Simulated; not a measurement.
**Stress against strain in SnO$_{2}$**

```
CELL_PARAMETERS angstrom
4.73735 0.00000 0.00000
0.00000 4.73735 0.00000
0.00000 0.00000 3.18640
ATOMIC_POSITIONS crystal
Sn 0.00000 0.00000 0.00000
Sn 0.50000 0.50000 0.50000
O 0.30562 0.30562 0.00000
O 0.19438 0.80562 0.50000
O 0.69438 0.69438 0.00000
O 0.80562 0.19438 0.50000
```

Atoms are numbered in the order listed.

Conventional cell: a = 4.737 Å, b = 4.737 Å, c = 3.186 Å, α = 90.00°, β = 90.00°, γ = 90.00°. Around Sn (atom 1) lie 6 O at 2.05 to 2.06 Å. O (atom 3) is surrounded by 3 Sn at 2.05 to 2.06 Å.

The cell is a measured one (Crystallography Open Database entry 2101853); the temperature and pressure of the measurement aren't taken into account, and nothing was relaxed.

Spin–orbit coupling is left out, though it moves levels of the heavy atoms by tenths of an eV or more.

These are results of DFT, LDA, all-electron LAPW, scalar-relativistic, not measurements.

Settings: a Γ-centred 4×4×6 k mesh, Fermi–Dirac smearing of 0.03 eV, basis error target 1 meV/atom, no spin polarisation.

The strain is applied along the Cartesian axes of the cell as listed (the other components stay zero). Fractional coordinates are held (clamped ions).

σ is the change of stress from the unstrained cell, whose pressure is -0.91 GPa (positive in compression); in σ tension is positive, so slopes are stress–strain coefficients at that pressure.

Only quantities that a quadratic follows smoothly over the whole series are listed; rougher ones are left out.

```
    εzz  σzz (GPa)  σxx (GPa)
-0.0300     -15.01      -5.13
-0.0100      -4.62      -1.60
 0.0000       0.00       0.00
 0.0100       4.26       1.50
 0.0200       8.19       2.90
 0.0300      11.80       4.21
```

(1) Fit the series and read off the stiffness at zero strain.

(2) One run, at εzz = -0.0200, is withheld. Predict its row.

Results:

(1) Least-squares fits y = p0 + p1 x + p2 x² to the rows give σzz (GPa): p1 = 446, p2 = -1800; σxx (GPa): p1 = 156, p2 = -510. So C33 = 446 GPa and C13 = 156 GPa, for these axes.

(2) The fits give -9.65, -3.32; the run gave -9.62, -3.31.

Cost: 7 timed runs behind this (inputs of 6 atoms) took 16 s to 1.8 min of wall time each (median 19 s), on 2 threads of Arm Neoverse V1 or Intel Xeon 6975P-C (Granite Rapids). Launch command: `dft run input.yaml --threads 2 --pin off --max-ram 8192MiB --backend cpu --events-out ev --progress --plain --runs-dir out`. The hosts were shared, and the program was a development build.
